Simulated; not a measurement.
### Question
CaSn3 (Cu3Au type, Pm-3m) is relaxed with r²SCAN (plane waves, PAW). What lattice parameters of the conventional cell result?

### Answer
a = 4.738 Å.

The first step of the workflow began from a Materials Project structure, measured or hypothetical; the Crystallography Open Database files this formula in space group No. 221, but the cells were not matched. Its standing as an ambient phase is unchecked. Symmetry was held in the r²SCAN relaxation; whether a distortion lowers the energy is not shown. Spin–orbit coupling is left out wherever it is not named.

Potentials: the later of the program's two PAW sets.
